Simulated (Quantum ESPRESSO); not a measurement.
SiPF3O3, one run as intended and one with a planted mistake

Computed values, not a measurement. The program is pw.x of Quantum ESPRESSO 7.5 (plane-wave density functional theory). The cell is made up: 8 atoms on a quartz lattice with one site empty, with randomly drawn elements, strain and displacements, not relaxed. PseudoDojo standard norm-conserving files (v0.5 for PBE, v0.4.1 for LDA and PBEsol) set the functional; there is no spin polarisation, spin-orbit coupling or dispersion term, and the masses in the input are unused placeholders.

Intended input:

```
&control calculation='scf', pseudo_dir='./dojo.nc.sr.pbe.v0_5.standard.upf', outdir='./o', disk_io='medium', tprnfor=.true., tstress=.true. /
&system ibrav=0, nat=8, ntyp=4, nbnd=30, ecutwfc=84.00895049, nosym=.true., tot_charge=0,
 occupations='smearing', smearing='fd', degauss=0.0018374661
/
&electrons conv_thr=7.350e-09, electron_maxstep=60, /
ATOMIC_SPECIES
F 1.0 F.upf
O 1.0 O.upf
P 1.0 P.upf
Si 1.0 Si.upf
CELL_PARAMETERS angstrom
5.082 0.0 0.0
-2.541 4.4012 0.0
0.0 0.0 5.5781
ATOMIC_POSITIONS angstrom
Si 2.4727 0.0533 3.7446
P 1.3601 2.2783 0.0299
F 1.4383 1.2142 4.3984
O 3.2911 0.6757 2.5481
O 2.7252 2.5471 0.5941
F 0.2943 1.8713 1.2282
F -1.1098 3.2562 3.0815
O 0.8258 3.794 4.8818
K_POINTS automatic
5 5 4 1 1 1
```

The log is shortened where brackets say so; the opening notice, blank lines, dates and the lines on written files are dropped, and the path of the files is cut. It prints rydbergs, bohrs and kilobars, and counts compression as positive stress. Where no state is partly filled, the Fermi energy that it prints is only some level between the filled and the empty states on the mesh, and need not lie in the true gap.

Log of the intended run:

```
     Program PWSCF v.7.5
     Parallel version (MPI & OpenMP), running on       1 processor cores
     Number of MPI processes:                 1
     Threads/MPI process:                     1
     [start-up lines left out]
     bravais-lattice index     =            0
     lattice parameter (alat)  =       9.6036  a.u.
     unit-cell volume          =     841.9546 (a.u.)^3
     number of atoms/cell      =            8
     number of atomic types    =            4
     number of electrons       =        48.00
     number of Kohn-Sham states=           30
     kinetic-energy cutoff     =      84.0090  Ry
     charge density cutoff     =     336.0358  Ry
     scf convergence threshold =      7.3E-09
     mixing beta               =       0.7000
     number of iterations used =            8  plain     mixing
     Exchange-correlation= PBE
                           (   1   4   3   4   0   0   0)
     [axes and pseudopotential details left out]
   Cartesian axes
     site n.     atom                  positions (alat units)
         1        Si     tau(   1) = (   0.4865604   0.0104880   0.7368359  )
         2        P      tau(   2) = (   0.2676309   0.4483078   0.0058835  )
         3        F      tau(   3) = (   0.2830185   0.2389217   0.8654860  )
         4        O      tau(   4) = (   0.6475994   0.1329595   0.5013971  )
         5        O      tau(   5) = (   0.5362456   0.5012003   0.1169028  )
         6        F      tau(   6) = (   0.0579103   0.3682212   0.2416765  )
         7        F      tau(   7) = (  -0.2183786   0.6407320   0.6063558  )
         8        O      tau(   8) = (   0.1624951   0.7465565   0.9606061  )
     number of k points=    50  Fermi-Dirac smearing, width (Ry)=  0.0018
                       cart. coord. in units 2pi/alat
        k(    1) = (   0.1000000   0.1732028   0.1138829), wk =   0.0400000
        k(    2) = (   0.1000000   0.1732028   0.3416486), wk =   0.0400000
     [further k points left out]
     Dense  grid:    87613 G-vectors     FFT dimensions: (  60,  60,  64)
     Estimated max dynamical RAM per process >     110.48 MB
     Initial potential from superposition of free atoms
     starting charge      47.9992, renormalised to      48.0000
     Starting wfcs are   32 randomized atomic wfcs
     total cpu time spent up to now is       16.5 secs
     per-process dynamical memory:    83.1 Mb
     Self-consistent Calculation
     iteration #  1     ecut=    84.01 Ry     beta= 0.70
     Davidson diagonalization with overlap
     ethr =  1.00E-02,  avg # of iterations =  3.0
     total cpu time spent up to now is       61.4 secs
     total energy              =    -268.39348488 Ry
     estimated scf accuracy    <       2.37409018 Ry
     iteration #  2     ecut=    84.01 Ry     beta= 0.70
     Davidson diagonalization with overlap
     ethr =  4.95E-03,  avg # of iterations =  3.0
     total cpu time spent up to now is      104.5 secs
     total energy              =    -267.45000190 Ry
     estimated scf accuracy    <      10.59915076 Ry
     [iterations 3 to 12 left out]
     iteration # 13     ecut=    84.01 Ry     beta= 0.70
     Davidson diagonalization with overlap
     ethr =  6.92E-10,  avg # of iterations =  3.0
     total cpu time spent up to now is      477.4 secs
     total energy              =    -269.53102980 Ry
     estimated scf accuracy    <       0.00000012 Ry
     iteration # 14     ecut=    84.01 Ry     beta= 0.70
     Davidson diagonalization with overlap
     ethr =  2.49E-10,  avg # of iterations =  1.2
     total cpu time spent up to now is      497.8 secs
     End of self-consistent calculation
     [lines on levels left out]
     the Fermi energy is     2.2023 ev
!    total energy              =    -269.53102981 Ry
     estimated scf accuracy    <          5.0E-09 Ry
     smearing contrib. (-TS)   =      -0.00000000 Ry
     internal energy E=F+TS    =    -269.53102981 Ry
     The total energy is F=E-TS. E is the sum of the following terms:
     one-electron contribution =    -158.80826600 Ry
     hartree contribution      =     101.63740591 Ry
     xc contribution           =     -65.40580264 Ry
     ewald contribution        =    -146.95436708 Ry
     convergence has been achieved in  14 iterations
     Forces acting on atoms (cartesian axes, Ry/au):
     atom    1 type  4   force =     0.05231829   -0.14087758   -0.28357546
     atom    2 type  3   force =     0.03678686    0.25861122    0.21533710
     atom    3 type  1   force =    -0.09722177   -0.00192644   -0.01355429
     atom    4 type  2   force =    -0.04007120   -0.00969019    0.07446849
     atom    5 type  2   force =    -0.09529856   -0.03883038   -0.07023417
     atom    6 type  1   force =     0.06147890    0.00506717   -0.12572678
     atom    7 type  1   force =     0.03993734    0.08689886    0.08582310
     atom    8 type  2   force =     0.04207014   -0.15925265    0.11746202
     Total force =     0.571893     Total SCF correction =     0.000102
     Computing stress (Cartesian axis) and pressure
          total   stress  (Ry/bohr**3)                   (kbar)     P=      -38.58
  -0.00034970  -0.00037749   0.00004045          -51.44      -55.53        5.95
  -0.00037749  -0.00021169   0.00030031          -55.53      -31.14       44.18
   0.00004045   0.00030031  -0.00022537            5.95       44.18      -33.15
     init_run     :     15.50s CPU     16.35s WALL (       1 calls)
     electrons    :    464.05s CPU    481.33s WALL (       1 calls)
     forces       :      4.41s CPU      4.50s WALL (       1 calls)
     stress       :     17.96s CPU     18.06s WALL (       1 calls)
     [timing details left out]
     PWSCF        :   8m22.23s CPU   8m40.83s WALL
     JOB DONE.
```

A second run has one planted mistake: the plane-wave cutoff is too low. The input lines that differ, file-writing options aside:

```
- &system ibrav=0, nat=8, ntyp=4, nbnd=30, ecutwfc=84.00895049, nosym=.true., tot_charge=0,
+ &system ibrav=0, nat=8, ntyp=4, nbnd=30, ecutwfc=49.97907816, nosym=.true., tot_charge=0,
```

Its log:

```
     Program PWSCF v.7.5
     Parallel version (MPI & OpenMP), running on       1 processor cores
     Number of MPI processes:                 1
     Threads/MPI process:                     1
     [start-up lines left out]
     bravais-lattice index     =            0
     lattice parameter (alat)  =       9.6036  a.u.
     unit-cell volume          =     841.9546 (a.u.)^3
     number of atoms/cell      =            8
     number of atomic types    =            4
     number of electrons       =        48.00
     number of Kohn-Sham states=           30
     kinetic-energy cutoff     =      49.9791  Ry
     charge density cutoff     =     199.9163  Ry
     scf convergence threshold =      7.3E-09
     mixing beta               =       0.7000
     number of iterations used =            8  plain     mixing
     Exchange-correlation= PBE
                           (   1   4   3   4   0   0   0)
     [axes and pseudopotential details left out]
   Cartesian axes
     site n.     atom                  positions (alat units)
         1        Si     tau(   1) = (   0.4865604   0.0104880   0.7368359  )
         2        P      tau(   2) = (   0.2676309   0.4483078   0.0058835  )
         3        F      tau(   3) = (   0.2830185   0.2389217   0.8654860  )
         4        O      tau(   4) = (   0.6475994   0.1329595   0.5013971  )
         5        O      tau(   5) = (   0.5362456   0.5012003   0.1169028  )
         6        F      tau(   6) = (   0.0579103   0.3682212   0.2416765  )
         7        F      tau(   7) = (  -0.2183786   0.6407320   0.6063558  )
         8        O      tau(   8) = (   0.1624951   0.7465565   0.9606061  )
     number of k points=    50  Fermi-Dirac smearing, width (Ry)=  0.0018
                       cart. coord. in units 2pi/alat
        k(    1) = (   0.1000000   0.1732028   0.1138829), wk =   0.0400000
        k(    2) = (   0.1000000   0.1732028   0.3416486), wk =   0.0400000
     [further k points left out]
     Dense  grid:    40175 G-vectors     FFT dimensions: (  45,  45,  48)
     Estimated max dynamical RAM per process >      52.05 MB
     Check: negative core charge=   -0.000107
     Initial potential from superposition of free atoms
     starting charge      47.9992, renormalised to      48.0000
     Starting wfcs are   32 randomized atomic wfcs
     total cpu time spent up to now is        7.5 secs
     per-process dynamical memory:    41.7 Mb
     Self-consistent Calculation
     iteration #  1     ecut=    49.98 Ry     beta= 0.70
     Davidson diagonalization with overlap
     ethr =  1.00E-02,  avg # of iterations =  3.0
     total cpu time spent up to now is       29.8 secs
     total energy              =    -268.11985369 Ry
     estimated scf accuracy    <       2.18252994 Ry
     iteration #  2     ecut=    49.98 Ry     beta= 0.70
     Davidson diagonalization with overlap
     ethr =  4.55E-03,  avg # of iterations =  3.0
     total cpu time spent up to now is       50.5 secs
     total energy              =    -267.20810559 Ry
     estimated scf accuracy    <       9.92616787 Ry
     [iterations 3 to 12 left out]
     iteration # 13     ecut=    49.98 Ry     beta= 0.70
     Davidson diagonalization with overlap
     ethr =  4.32E-10,  avg # of iterations =  3.0
     total cpu time spent up to now is      244.0 secs
     total energy              =    -269.15277706 Ry
     estimated scf accuracy    <       0.00000003 Ry
     iteration # 14     ecut=    49.98 Ry     beta= 0.70
     Davidson diagonalization with overlap
     ethr =  6.60E-11,  avg # of iterations =  2.0
     total cpu time spent up to now is      260.0 secs
     End of self-consistent calculation
     [lines on levels left out]
     the Fermi energy is     2.1894 ev
!    total energy              =    -269.15277706 Ry
     estimated scf accuracy    <          3.9E-09 Ry
     smearing contrib. (-TS)   =      -0.00000000 Ry
     internal energy E=F+TS    =    -269.15277706 Ry
     The total energy is F=E-TS. E is the sum of the following terms:
     one-electron contribution =    -157.97430164 Ry
     hartree contribution      =     101.03313238 Ry
     xc contribution           =     -65.25724063 Ry
     ewald contribution        =    -146.95436716 Ry
     convergence has been achieved in  14 iterations
     Forces acting on atoms (cartesian axes, Ry/au):
     atom    1 type  4   force =     0.05088752   -0.14225829   -0.28306572
     atom    2 type  3   force =     0.03539579    0.25793672    0.21546449
     atom    3 type  1   force =    -0.09873004   -0.00305939   -0.01508259
     atom    4 type  2   force =    -0.04026956   -0.00854455    0.07458857
     atom    5 type  2   force =    -0.09149743   -0.03732439   -0.06722307
     atom    6 type  1   force =     0.06141172    0.00544454   -0.12720441
     atom    7 type  1   force =     0.04156209    0.08824877    0.08679499
     atom    8 type  2   force =     0.04123992   -0.16044341    0.11572773
     Total force =     0.571450     Total SCF correction =     0.000100
     Computing stress (Cartesian axis) and pressure
          total   stress  (Ry/bohr**3)                   (kbar)     P=     -374.84
  -0.00264647  -0.00037382   0.00002293         -389.31      -54.99        3.37
  -0.00037382  -0.00250345   0.00032905          -54.99     -368.27       48.41
   0.00002293   0.00032905  -0.00249442            3.37       48.41     -366.94
     init_run     :      7.18s CPU      7.32s WALL (       1 calls)
     electrons    :    242.08s CPU    252.54s WALL (       1 calls)
     forces       :      2.77s CPU      2.83s WALL (       1 calls)
     stress       :      9.04s CPU      9.10s WALL (       1 calls)
     [timing details left out]
     PWSCF        :   4m21.26s CPU   4m32.09s WALL
     JOB DONE.
```

```
                                            intended run  run with the mistake
                          free energy (eV)     -3667.156             -3662.010
                    smearing term -TS (eV)        0.0000                0.0000
                            pressure (GPa)         -3.86                -37.48
            largest force component (eV/Å)         7.291                 7.278
largest change of a force component (eV/Å)                               0.098
                                iterations            14                    14
```

For scale, a rerun of the intended cell at 1437 eV and a 7 x 7 x 6 mesh moved values by no more than 0.003 eV in energy, 0.02 GPa in stress and 0.002 eV/Å in force.